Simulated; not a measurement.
# Ag started on a Ga site in zincblende GaAs, 64 atoms, charge −1

Computed with DFT, r2SCAN, PAW, plane waves.

The input as it was run:

```yaml
crystal:
  lattice:
    - [11.320000, 0.000000, 0.000000]
    - [0.000000, 11.320000, 0.000000]
    - [0.000000, 0.000000, 11.320000]
  atoms:
    - { symbol: Ga, position: [0.000003, 0.999737, 0.999945] }
    - { symbol: Ga, position: [0.999519, 0.999506, 0.501190] }
    - { symbol: Ga, position: [0.999533, 0.500953, 0.999673] }
    - { symbol: Ga, position: [0.999631, 0.499580, 0.499631] }
    - { symbol: Ga, position: [0.501246, 0.999535, 0.999647] }
    - { symbol: Ga, position: [0.499630, 0.999605, 0.499676] }
    - { symbol: Ga, position: [0.499610, 0.499584, 0.999667] }
    - { symbol: Ga, position: [0.250708, 0.250462, 0.000929] }
    - { symbol: Ga, position: [0.249765, 0.249734, 0.502993] }
    - { symbol: Ga, position: [0.250389, 0.749212, 0.999505] }
    - { symbol: Ga, position: [0.249862, 0.749714, 0.498075] }
    - { symbol: Ga, position: [0.749479, 0.250020, 0.999383] }
    - { symbol: Ga, position: [0.749857, 0.250195, 0.497284] }
    - { symbol: Ga, position: [0.749471, 0.749390, 0.999647] }
    - { symbol: Ga, position: [0.749222, 0.748795, 0.503708] }
    - { symbol: Ga, position: [0.250983, 0.000694, 0.250958] }
    - { symbol: Ga, position: [0.250367, 0.999285, 0.749464] }
    - { symbol: Ga, position: [0.249744, 0.502356, 0.249749] }
    - { symbol: Ga, position: [0.249462, 0.497278, 0.750476] }
    - { symbol: Ga, position: [0.749508, 0.999279, 0.250241] }
    - { symbol: Ga, position: [0.749363, 0.999709, 0.749382] }
    - { symbol: Ga, position: [0.750401, 0.497028, 0.249704] }
    - { symbol: Ga, position: [0.749235, 0.503605, 0.749068] }
    - { symbol: Ga, position: [0.000910, 0.250379, 0.250507] }
    - { symbol: Ga, position: [0.999541, 0.250063, 0.749493] }
    - { symbol: Ga, position: [0.999621, 0.749293, 0.250266] }
    - { symbol: Ga, position: [0.999610, 0.749447, 0.749519] }
    - { symbol: Ga, position: [0.503391, 0.249970, 0.250002] }
    - { symbol: Ga, position: [0.497670, 0.250340, 0.749606] }
    - { symbol: Ga, position: [0.498193, 0.749465, 0.250126] }
    - { symbol: Ga, position: [0.503878, 0.748810, 0.749111] }
    - { symbol: Ag, position: [0.499113, 0.499598, 0.499778], spin: 0.2 }
    - { symbol: As, position: [0.125181, 0.124652, 0.125076] }
    - { symbol: As, position: [0.123653, 0.123393, 0.625064] }
    - { symbol: As, position: [0.123697, 0.624884, 0.123629] }
    - { symbol: As, position: [0.125299, 0.624321, 0.624752] }
    - { symbol: As, position: [0.625069, 0.123496, 0.123654] }
    - { symbol: As, position: [0.624473, 0.125686, 0.624309] }
    - { symbol: As, position: [0.624763, 0.624192, 0.125437] }
    - { symbol: As, position: [0.625719, 0.625556, 0.625648], spin: 0.2 }
    - { symbol: As, position: [0.375431, 0.375027, 0.126236] }
    - { symbol: As, position: [0.371327, 0.372669, 0.626840], spin: 0.2 }
    - { symbol: As, position: [0.374568, 0.875839, 0.123995] }
    - { symbol: As, position: [0.375290, 0.873484, 0.624867] }
    - { symbol: As, position: [0.876343, 0.374162, 0.123582] }
    - { symbol: As, position: [0.873653, 0.374999, 0.624766] }
    - { symbol: As, position: [0.874532, 0.874303, 0.124718] }
    - { symbol: As, position: [0.875171, 0.875231, 0.624619] }
    - { symbol: As, position: [0.375465, 0.126388, 0.375331] }
    - { symbol: As, position: [0.374537, 0.123895, 0.875968] }
    - { symbol: As, position: [0.371602, 0.626718, 0.372040], spin: 0.2 }
    - { symbol: As, position: [0.375121, 0.624643, 0.873582] }
    - { symbol: As, position: [0.876084, 0.123761, 0.374400] }
    - { symbol: As, position: [0.874476, 0.124529, 0.874425] }
    - { symbol: As, position: [0.873664, 0.624634, 0.374990] }
    - { symbol: As, position: [0.875284, 0.624591, 0.875331] }
    - { symbol: As, position: [0.126102, 0.375036, 0.375291] }
    - { symbol: As, position: [0.123523, 0.374220, 0.876530] }
    - { symbol: As, position: [0.123829, 0.876059, 0.374547] }
    - { symbol: As, position: [0.124778, 0.874315, 0.874506] }
    - { symbol: As, position: [0.626657, 0.372916, 0.372096], spin: 0.2 }
    - { symbol: As, position: [0.624805, 0.375143, 0.873605] }
    - { symbol: As, position: [0.624876, 0.873523, 0.375314] }
    - { symbol: As, position: [0.624574, 0.875251, 0.875274] }
  symmetry: { detect: false }
kpoints:
  mp_grid: { grid: [1, 1, 1], shift: [0.25, 0.25, 0.25] }
hamiltonian:
  xc: r2scan
total_charge: -1
magnetization:
  spin_polarized: true
scf:
  occupations: { method: fermi_dirac, width: 0.01 }
output:
  forces: true
  eigenvalues: true
  populations: true
  charged_corrections: { epsilon: 12.9 }
  eigenstates: { kpoints: [[0.25, 0.25, 0.25]], e_range: [-6.0, 6.0], localisation: true }
```

Started with:

```sh
dft run in.yaml --threads 11 --pin off --max-ram 161500MiB --runs-dir r --events-out ev --progress --plain --backend cuda --devices 0, --max-vram 75GiB
```

Output (machine lines and repeated set-up lines are left out; […] marks rows cut from tables):

```
Pseudopotentials: kind: paw
Functional definition: r2SCAN
  parameter k0 = 0.174
  parameter k1 = 0.065
  parameter a1 = 4.9479
  exchange = r2scan_x(k0 = k0, k1 = k1, a1 = a1)
  correlation = r2scan_c
Crystal: 64 atoms, lattice volume = 1450.572 Å³
Basis set: ecut = 500 eV, 36785 PW (Γ), exchange–correlation on 360×360×360 points (64 copies of the dense FFT grid, shifted against one another)
Bands: 543, of which v1, the nominal top of the filled ones, is band 452 counted from 1 (451 counted from 0)
Symmetry: 1 space group operations
k-points: 1
Non-local potential: Ga, projectors of the file, l = 0: 2, l = 1: 2, l = 2: 3, l = 3: 1
Non-local potential: Ag, projectors of the file, l = 0: 3, l = 1: 2, l = 2: 2, l = 3: 1
Non-local potential: As, projectors of the file, l = 0: 2, l = 1: 2, l = 2: 3, l = 3: 1
PAW form: soft (Blöchl's): semilocal exchange-correlation on the pseudo side does not see the compensation charge
PAW frozen core: Ga, regenerated for the run's functional (the file was generated under x = pbe(κ = 0.804, μ = 0.2195149727645171), c = pbe(β = 0.06672455060314922))
PAW frozen core: Ag, regenerated for the run's functional (the file was generated under x = pbe(κ = 0.804, μ = 0.2195149727645171), c = pbe(β = 0.06672455060314922))
PAW frozen core: As, regenerated for the run's functional (the file was generated under x = pbe(κ = 0.804, μ = 0.2195149727645171), c = pbe(β = 0.06672455060314922))
PAW one-centre angular grid: Ga, 590 points (default); XC on 160 Gauss nodes
PAW one-centre angular grid: Ag, 590 points (default); XC on 160 Gauss nodes
PAW one-centre angular grid: As, 590 points (default); XC on 160 Gauss nodes
Initial density: superposition of atomic densities (chi_scale 0.1, normalization cell)
Starting moments: Σ|m| = 1 μB on 5 of 64 sites
Initial wavefunctions: pseudopotential atomic-orbital guess
Functional: x = r2scan, c = r2scan; τ floored in thin density (d = 2e-4 eV/Å³)
iter 1 solved again at ethr=2.50e-3 eV; its pass at ethr=3.10e-3 eV (dr2=2.26e1 eV) is discarded
SCF iter   1: F=—  HF=-280787.418061 eV  |F-HF|=—  |Δ(HF+E_count)|=         —  Δρ=1.98e-2 (↑1.98e-2 ↓1.96e-2)  dr2=2.27e1  dr2_τ=7.34e-2  dr2_m=2.06e-1  M=0.992 μB ∫|m|=1.009 μB  β_m=0.30  ethr=2.50e-3  ⟨swp⟩=2.0  Hψ=4680  notcnv=0
preconditioner: auto → Kerker (q_TF=auto, 2.521 Å⁻¹)  [metal: Δε(μ)=0.020 eV  Ē_g=14.588 eV  σ=0.010 eV  W_gap=0.46  n_scr=388 (ndim 8)  ℏωp=23.4 eV  f_vac=0.001  D(μ)=39.59/eV (n_scr^D=256)]
spin=Collinear: Kerker preconditioning applied to the charge; magnetization (m = ρ↑ − ρ↓) channel mixes plain (no charge-response kernel on spin).
SCF iter   2: F=—  HF=-280787.230932 eV  |F-HF|=—  |Δ(HF+E_count)|=   1.87e-1  Δρ=1.54e-2 (↑1.54e-2 ↓1.50e-2)  dr2=1.30e1  dr2_τ=1.73e-2  dr2_m=1.05e-1  M=0.999 μB ∫|m|=1.031 μB  β_m=0.30  ethr=2.50e-3  ⟨swp⟩=2.0  Hψ=1414  notcnv=0  κ⁻¹=1.0e0(r=1)
preconditioner: auto → Resta (q_TF=auto, 2.521 Å⁻¹)  ε∞=3.5  [insulator: Δε(μ)=0.030 eV  Ē_g=14.746 eV  σ=0.010 eV  W_gap=0.64  n_scr=388 (ndim 8)  ℏωp=23.4 eV  f_vac=0.003  D(μ)=29.39/eV (n_scr^D=170)  ε∞_Penn≈3.5]
spin=Collinear: Resta preconditioning applied to the charge; magnetization (m = ρ↑ − ρ↓) channel mixes plain (no charge-response kernel on spin).
SCF iter   3: F=—  HF=-280787.046140 eV  |F-HF|=—  |Δ(HF+E_count)|=   1.85e-1  Δρ=6.10e-3 (↑6.10e-3 ↓6.10e-3)  dr2=2.05e0  dr2_τ=7.15e-3  dr2_m=5.43e-2  M=0.998 μB ∫|m|=1.036 μB  β_m=0.30  ethr=1.44e-3  ⟨swp⟩=2.0  Hψ=1408  notcnv=0  defer=172  κ⁻¹=6.5e-2(r=2)
SCF iter   4: F=—  HF=-280787.200869 eV  |F-HF|=—  |Δ(HF+E_count)|=   1.55e-1  Δρ=2.80e-3 (↑2.38e-3 ↓2.80e-3)  dr2=3.44e-1  dr2_τ=1.58e-3  dr2_m=2.77e-2  M=1.000 μB ∫|m|=1.048 μB  β_m=0.30  ethr=2.27e-4  ⟨swp⟩=2.0  Hψ=1188  notcnv=0  defer=172  κ⁻¹=1.6e-2(r=3)
SCF iter   5: F=—  HF=-280787.220713 eV  |F-HF|=—  |Δ(HF+E_count)|=   1.98e-2  Δρ=1.76e-3 (↑1.49e-3 ↓1.76e-3)  dr2=9.35e-2  dr2_τ=3.50e-4  dr2_m=1.42e-2  M=1.000 μB ∫|m|=1.060 μB  β_m=0.30  ethr=3.81e-5  ⟨swp⟩=2.0  Hψ=1828  notcnv=0  defer=172  κ⁻¹=3.1e-3(r=4)
SCF iter   6: F=—  HF=-280787.239233 eV  |F-HF|=—  |Δ(HF+E_count)|=   1.85e-2  Δρ=9.21e-4 (↑9.01e-4 ↓9.21e-4)  dr2=1.47e-2  dr2_τ=6.86e-5  dr2_m=7.18e-3  M=1.000 μB ∫|m|=1.069 μB  β_m=0.30  ethr=1.04e-5  ⟨swp⟩=3.0  Hψ=1834  notcnv=0  defer=172  κ⁻¹=2.5e-4(r=5)
SCF iter   7: F=—  HF=-280787.247123 eV  |F-HF|=—  |Δ(HF+E_count)|=   7.89e-3  Δρ=5.96e-4 (↑5.96e-4 ↓5.59e-4)  dr2=2.06e-3  dr2_τ=2.46e-5  dr2_m=3.91e-3  M=1.000 μB ∫|m|=1.079 μB  β_m=1.20  ethr=1.63e-6  ⟨swp⟩=2.0  Hψ=1828  notcnv=0  defer=172
Mixer restart at iter 7: flushing history
spin-set hold released at iteration 7 (site moments contracting): the magnetisation degrees of freedom join the quasi-Newton model from the next iteration; the mixer history was flushed
SCF iter   8: F=—  HF=-280787.239399 eV  |F-HF|=—  |Δ(HF+E_count)|=   7.72e-3  Δρ=4.66e-4 (↑1.49e-4 ↓4.66e-4)  dr2=8.35e-3  dr2_τ=2.19e-5  dr2_m=6.13e-4  M=1.000 μB ∫|m|=1.120 μB  β_m=1.20  ethr=2.28e-7  ⟨swp⟩=3.0  Hψ=1942  notcnv=0  defer=172  κ⁻¹=1.0e0(r=1)
SCF iter   9: F=—  HF=-280787.242535 eV  |F-HF|=—  |Δ(HF+E_count)|=   3.14e-3  Δρ=4.51e-4 (↑1.47e-4 ↓4.51e-4)  dr2=8.98e-3  dr2_τ=1.87e-5  dr2_m=4.47e-4  M=1.000 μB ∫|m|=1.127 μB  β_m=1.20  ethr=2.28e-7  ⟨swp⟩=2.0  Hψ=1670  notcnv=0  defer=172  κ⁻¹=6.3e-3(r=2)
SCF iter  10: F=—  HF=-280787.243255 eV  |F-HF|=—  |Δ(HF+E_count)|=   7.20e-4  Δρ=5.80e-4 (↑1.55e-4 ↓5.80e-4)  dr2=1.39e-2  dr2_τ=3.86e-5  dr2_m=9.26e-4  M=1.000 μB ∫|m|=1.116 μB  β_m=1.20  ethr=2.28e-7  ⟨swp⟩=2.5  Hψ=1825  notcnv=0  defer=172  κ⁻¹=6.0e-3(r=3)
SCF iter  11: F=—  HF=-280787.241162 eV  |F-HF|=—  |Δ(HF+E_count)|=   2.09e-3  Δρ=1.14e-4 (↑8.81e-5 ↓1.14e-4)  dr2=5.28e-4  dr2_τ=1.52e-6  dr2_m=1.08e-5  M=1.000 μB ∫|m|=1.135 μB  β_m=1.20  ethr=2.28e-7  ⟨swp⟩=3.0  Hψ=2060  notcnv=0  defer=172  κ⁻¹=5.7e-4(r=4)
SCF iter  12: F=—  HF=-280787.241417 eV  |F-HF|=—  |Δ(HF+E_count)|=   2.56e-4  Δρ=5.54e-5 (↑5.03e-5 ↓5.54e-5)  dr2=1.43e-4  dr2_τ=4.64e-7  dr2_m=2.22e-6  M=1.000 μB ∫|m|=1.141 μB  β_m=1.20  ethr=5.85e-8  ⟨swp⟩=2.0  Hψ=1986  notcnv=0  defer=172  κ⁻¹=2.9e-4(r=5)
[…]
SCF iter  18: F=—  HF=-280787.244743 eV  |F-HF|=—  |Δ(HF+E_count)|=   1.81e-4  Δρ=3.42e-4 (↑1.14e-4 ↓3.42e-4)  dr2=4.95e-3  dr2_τ=1.72e-5  dr2_m=4.73e-4  M=0.998 μB ∫|m|=1.165 μB  β_m=1.20  ethr=2.32e-9  ⟨swp⟩=5.5  Hψ=2932  notcnv=0  defer=172
Mixer restart at iter 18: flushing history
SCF iter  19: F=—  HF=-280787.245987 eV  |F-HF|=—  |Δ(HF+E_count)|=   1.24e-3  Δρ=3.72e-4 (↑1.08e-4 ↓3.72e-4)  dr2=7.69e-3  dr2_τ=1.25e-5  dr2_m=2.75e-4  M=0.999 μB ∫|m|=1.142 μB  β_m=1.20  ethr=2.32e-9  ⟨swp⟩=4.0  Hψ=2797  notcnv=0  defer=172  κ⁻¹=1.0e0(r=1)
SCF iter  20: F=—  HF=-280787.245733 eV  |F-HF|=—  |Δ(HF+E_count)|=   2.54e-4  Δρ=3.99e-4 (↑1.02e-4 ↓3.99e-4)  dr2=8.37e-3  dr2_τ=1.71e-5  dr2_m=4.08e-4  M=0.999 μB ∫|m|=1.151 μB  β_m=1.20  ethr=2.32e-9  ⟨swp⟩=3.5  Hψ=2403  notcnv=0  defer=172  κ⁻¹=1.7e-1(r=2)
SCF iter  21: F=—  HF=-280787.245299 eV  |F-HF|=—  |Δ(HF+E_count)|=   4.34e-4  Δρ=1.84e-4 (↑6.86e-5 ↓1.84e-4)  dr2=1.60e-3  dr2_τ=3.80e-6  dr2_m=1.11e-4  M=1.000 μB ∫|m|=1.150 μB  β_m=1.20  ethr=2.32e-9  ⟨swp⟩=4.5  Hψ=2904  notcnv=0  defer=172  κ⁻¹=1.1e-2(r=3)
SCF iter  22: F=—  HF=-280787.245137 eV  |F-HF|=—  |Δ(HF+E_count)|=   1.62e-4  Δρ=1.22e-4 (↑4.65e-5 ↓1.22e-4)  dr2=6.46e-4  dr2_τ=2.75e-6  dr2_m=6.29e-5  M=1.000 μB ∫|m|=1.153 μB  β_m=1.20  ethr=2.32e-9  ⟨swp⟩=3.0  Hψ=2135  notcnv=0  defer=172  κ⁻¹=1.0e-2(r=4)
SCF iter  23: F=—  HF=-280787.245160 eV  |F-HF|=—  |Δ(HF+E_count)|=   2.31e-5  Δρ=9.53e-5 (↑2.90e-5 ↓9.53e-5)  dr2=3.74e-4  dr2_τ=1.66e-6  dr2_m=4.05e-5  M=1.000 μB ∫|m|=1.145 μB  β_m=1.20  ethr=2.32e-9  ⟨swp⟩=3.5  Hψ=2823  notcnv=0  defer=172  κ⁻¹=1.7e-3(r=5)
SCF iter  24: F=—  HF=-280787.245237 eV  |F-HF|=—  |Δ(HF+E_count)|=   7.72e-5  Δρ=4.65e-5 (↑1.38e-5 ↓4.65e-5)  dr2=8.50e-5  dr2_τ=3.36e-7  dr2_m=8.28e-6  M=1.000 μB ∫|m|=1.144 μB  β_m=1.20  ethr=2.32e-9  ⟨swp⟩=3.0  Hψ=2384  notcnv=0  defer=172  κ⁻¹=3.6e-4(r=6)
SCF iter  25: F=—  HF=-280787.245247 eV  |F-HF|=—  |Δ(HF+E_count)|=   1.01e-5  Δρ=9.80e-6 (↑7.44e-6 ↓9.80e-6)  dr2=3.96e-6  dr2_τ=1.36e-8  dr2_m=2.42e-7  M=1.000 μB ∫|m|=1.143 μB  β_m=1.20  ethr=2.32e-9  ⟨swp⟩=3.0  Hψ=2036  notcnv=0  defer=172  κ⁻¹=2.3e-4(r=7)
SCF iter  26: F=—  HF=-280787.245247 eV  |F-HF|=—  |Δ(HF+E_count)|=   5.34e-7  Δρ=4.51e-6 (↑3.89e-6 ↓4.51e-6)  dr2=1.06e-6  dr2_τ=3.31e-9  dr2_m=4.70e-8  M=1.000 μB ∫|m|=1.143 μB  β_m=1.20  ethr=4.39e-10  ⟨swp⟩=2.5  Hψ=1822  notcnv=0  defer=172  κ⁻¹=6.3e-5(r=8)
SCF iter  27: F=—  HF=-280787.245247 eV  |F-HF|=—  |Δ(HF+E_count)|=   9.88e-8  Δρ=3.48e-6 (↑1.49e-6 ↓3.48e-6)  dr2=5.40e-7  dr2_τ=1.94e-9  dr2_m=4.19e-8  M=1.000 μB ∫|m|=1.143 μB  β_m=1.20  ethr=1.17e-10  ⟨swp⟩=2.0  Hψ=1904  notcnv=0  defer=172  κ⁻¹=3.2e-5(r=8)
SCF iter  28: F=—  HF=-280787.245247 eV  |F-HF|=—  |Δ(HF+E_count)|=   1.19e-7  Δρ=1.89e-6 (↑8.57e-7 ↓1.89e-6)  dr2=1.52e-7  dr2_τ=5.58e-10  dr2_m=1.25e-8  M=1.000 μB ∫|m|=1.143 μB  β_m=1.20  ethr=5.98e-11  ⟨swp⟩=2.0  Hψ=1818  notcnv=0  defer=172  κ⁻¹=4.9e-6(r=8)
SCF iter  29: F=—  HF=-280787.245247 eV  |F-HF|=—  |Δ(HF+E_count)|=   2.80e-8  Δρ=7.58e-7 (↑5.29e-7 ↓7.58e-7)  dr2=2.50e-8  dr2_τ=7.94e-11  dr2_m=1.54e-9  M=1.000 μB ∫|m|=1.143 μB  β_m=1.20  ethr=1.11e-11  ⟨swp⟩=12.5  Hψ=5809  notcnv=0  κ⁻¹=5.0e-6(r=8)
SCF iter  30: F=-280787.245247 eV  HF=-280787.245247 eV  |F-HF|=9.20e-9  |Δ(HF+E_count)|=   1.59e-8  Δρ=2.85e-7 (↑2.83e-7 ↓2.85e-7)  dr2=3.19e-9  dr2_τ=8.79e-12  dr2_m=1.90e-10  M=1.000 μB ∫|m|=1.143 μB  ethr=2.76e-12  ⟨swp⟩=3.5  Hψ=2900  notcnv=0
SCF 1 converged in 30 iterations: F = -280787.245247 eV  dr2 = 3.19e-9
  greatest PAW one-centre occupation: 1.000 electrons in one spin orbital (limit 2), on the Ag atom at site 31 (counted from 0), in its partial waves of l = 1
at 3 of the mixer's solves, the last at iteration 17, it left a direction of its history that read negative out of its fit and stepped the other way along it
this state was not tested for a lower state beside it, because the mixer in use, unlike msr1, does not test its closes by its own steps (another_mixer; see scf.mixing.algorithm and scf.lower_state_search)
NSCF: frozen V_eff on 1 k-points
SCF converged after 30 iterations
Magnetization: 0.9998 μB (451.9999 up, 451.0001 down)
Absolute magnetization: 1.1390 μB (∫|ρ↑−ρ↓|, with the PAW one-centre terms)
Spin contamination: 0.0022 ħ² per cell (⟨S²⟩ above its minimum at these occupations)
Per-site moments (μB) at R_I (Å): [(0.00048685964447596985, 1.0115807196788305), (0.0034077217018367275, 1.002605987871219), (0.0012267271194362213, 1.0030264429942557), (0.000132844338287696, 1.0119632558042533), (0.0042653496627773025, 1.0023253431132295), (-0.00012708344259416103, 1.011812397353098), (5.4220300655523074e-5, 1.0118342346118367), (-0.0005950959313989054, 1.009887849518493), (-0.0
Free energy (F): -280787.245247 eV
Harris-Foulkes:  -280787.245247 eV  (|F-HF|=9.20e-9)
Internal energy: -280787.238113 eV  (E = F + TS)
E sigma→0 (E₀):  -280787.241680 eV
Entropy (-TS):   -0.007134 eV (-0.111 meV/atom)
Fermi energy:    8.146048 eV
--- Per-component energies (eV) ---
  E_band       = -10926.167319
  E_kinetic    = 7418.137316
  E_local      = -126716.471994  (includes V_loc(G=0)·N_el)
  E_nonlocal   = -8121.553889
  E_hartree    = 63815.787205
  E_xc         = -4498.454580
  E_vxc        = -4824.970597  (∫ρ·V_xc dr)
  E_paw        = -125176.231304  (= ΣΔE_a)
  E_vpaw       = -6570.540480  (= ΣTr[D̂ρ^β])
  E_aug_tail   = -0.001285  (compensation charges beyond the density's cutoff)
  E_vtau       = 257.668862  (kinetic-family band-sum trace: ∫τ·v_τ [+ j·A + Jᵃ·Aᵃ] dr)
  E_ewald      = -87441.058057
  E_core_change = -67.391524  (= ΣΔE_core)
  E_smearing   = -0.007134  (= −TS)
  E_closure    = -0.000000  (closes the sum)
  E_deformation_potential = -14.157360  (in the stress; not in F)
  Σ components = -280787.245247   (vs F -280787.245247, Δ=0.00e0)
--- Forces (eV/Å), atoms counted from 1 ---
  atom   1  Ga     0.00138564    -0.00137578     0.00013834
  atom   2  Ga     0.00066607     0.00586470     0.02063784
  atom   3  Ga    -0.00471320    -0.09245981    -0.00357634
  atom   4  Ga    -0.00299786     0.00972940     0.00510395
  atom   5  Ga     0.06322920     0.00640187     0.00365664
  atom   6  Ga     0.00269338     0.00608318     0.00438079
  atom   7  Ga     0.00334837     0.00996644    -0.00111249
  atom   8  Ga    -0.01446688     0.01433064     0.00342156
  atom   9  Ga     0.01833436     0.01496452     0.01240725
  atom  10  Ga     0.01135691    -0.01671325    -0.01677291
  atom  11  Ga     0.00579433    -0.02123573     0.07664468
  atom  12  Ga     0.02480578     0.00217158     0.00717252
  atom  13  Ga     0.00025356     0.01667687     0.00942617
  atom  14  Ga     0.00193513    -0.00508425     0.01085821
  atom  15  Ga    -0.00079198    -0.03231600     0.01251895
  atom  16  Ga     0.00548238     0.02220854     0.01300026
  atom  17  Ga     0.00050918    -0.01011683    -0.00664432
  atom  18  Ga    -0.01172525    -0.05334854    -0.01361939
  atom  19  Ga     0.01793302    -0.08609140     0.00055959
  atom  20  Ga     0.00428891    -0.00401665    -0.00224090
  atom  21  Ga     0.01029083     0.01008174     0.00928344
  atom  22  Ga     0.00553407    -0.10608424     0.02069605
  atom  23  Ga    -0.00235561    -0.00967315    -0.00926797
  atom  24  Ga    -0.00222418     0.00485836    -0.01262559
  atom  25  Ga     0.00202378     0.00473497     0.01911845
  atom  26  Ga    -0.01401518    -0.01139626     0.01516897
  atom  27  Ga     0.00814284    -0.01049182    -0.00489776
  atom  28  Ga     0.04007432     0.02661691     0.02867757
  atom  29  Ga     0.07261010     0.01132932    -0.01151766
  atom  30  Ga     0.12028812    -0.02647191     0.00732816
  atom  31  Ga     0.02021097    -0.03079857    -0.00945683
  atom  32  Ag     0.05075533    -0.06376945     0.00862937
  atom  33  As     0.00690227    -0.01344549    -0.00043983
  atom  34  As    -0.00107373    -0.00153676    -0.00483663
  atom  35  As     0.01697588     0.03817537     0.01644478
  atom  36  As    -0.02154610     0.01675394    -0.00641023
  atom  37  As    -0.02198625    -0.01103243    -0.00739972
  atom  38  As    -0.01210637    -0.00812194    -0.00277489
  atom  39  As    -0.01335196     0.01570645    -0.01588840
  atom  40  As     0.11039813     0.17125461     0.13016016
  atom  41  As    -0.00683403    -0.00898598    -0.01653998
  atom  42  As    -0.25948405     0.01461580     0.10655267
  atom  43  As    -0.05723933    -0.01878038     0.01157876
  atom  44  As    -0.00471945     0.01654442    -0.00707575
  atom  45  As     0.00266703     0.04922461    -0.01382433
  atom  46  As     0.00741914    -0.00414422    -0.01161396
  atom  47  As     0.00273423     0.00576099    -0.00353461
  atom  48  As     0.00231351     0.00972115    -0.00037728
  atom  49  As    -0.01099236    -0.02359194    -0.01101711
  atom  50  As    -0.03119039     0.00257856    -0.01501878
  atom  51  As    -0.18685362     0.10258782    -0.10898646
  atom  52  As    -0.00822397     0.00711984     0.01470578
  atom  53  As    -0.00815565    -0.00283513     0.00065983
  atom  54  As    -0.00495202     0.00177146    -0.00592396
  atom  55  As     0.01174070     0.00681943    -0.00664233
  atom  56  As     0.00447183     0.02319158     0.00543619
  atom  57  As    -0.01675610    -0.00894827    -0.00518986
  atom  58  As    -0.00760604     0.03702975    -0.00177420
  atom  59  As     0.01048272    -0.01872019    -0.03830734
  atom  60  As    -0.00392741     0.01096806     0.00936236
  atom  61  As     0.10072011    -0.01560134    -0.21225749
  atom  62  As    -0.01509996    -0.00294421     0.00819458
  atom  63  As    -0.01363003     0.01529087    -0.00527666
  atom  64  As    -0.00975803     0.00898287     0.00092251
  max |Σ_I F_I| component: 1.53e-5 eV/Å
--- Charged-cell corrections in eV (Makov–Payne, q = -1.000 e, ε = 12.900) ---
  F (periodic)     = -280787.245247  (uncorrected; the corrections below are reported, never added to it)
  E_corr1          = +0.139891  (monopole, q²α_M/2εL)
  F Makov-Payne    = -280787.105356  (F + E_corr1; no measured alignment; for a localised charge, not one spread in a band: unchecked)
--- Band table (eV) ---
  k-point 0 ↑: bands = ["-86.1075", "-48.7915", "-48.7173", "-48.6488", "-27.9729", "-27.9663", "-27.9554", "-27.9497", "-27.9467", "-27.9465", "-27.9435", "-27.9398", "-27.9389", "-27.9318", "-27.9315", "-27.9298", "-27.9287", "-27.9235", "-27.9233", "-27.9228", "-27.9220", "-27.9192", "-27.9190", "-27.9178", "-27.9172", "-27.9170", "-27.9141", "-27.9111", "-27.9106", "-27.9097", "-27.9041", "-27 …
  k-point 0 ↓: bands = ["-86.0093", "-48.6497", "-48.6145", "-48.5989", "-27.9643", "-27.9555", "-27.9513", "-27.9403", "-27.9402", "-27.9400", "-27.9370", "-27.9314", "-27.9303", "-27.9300", "-27.9283", "-27.9274", "-27.9261", "-27.9221", "-27.9195", "-27.9172", "-27.9167", "-27.9158", "-27.9150", "-27.9145", "-27.9124", "-27.9123", "-27.9114", "-27.9099", "-27.9096", "-27.9058", "-27.9016", "-27 …
--- Löwdin populations: 64 sites ---
  site symbol       q [e]    m [muB]
     0     Ga     12.9194    -0.0001
     1     Ga     12.9303     0.0041
[…]
    62     As     15.0607     0.0047
    63     As     15.0633     0.0050
  spilling = 0.001719 (of n_electrons = 903.000000)
```

Absolute energies hang on the potentials; compare differences alone.

The atoms are those of an earlier PBEsol relaxation. One k point and one spin start were run, so the state needn't be the lowest, and an added charge can sit in a band of the host.

Time: 14 s of wall time on one NVIDIA H100 with 11 processor threads, on a host shared with other runs; peak host memory 4.2 GiB.
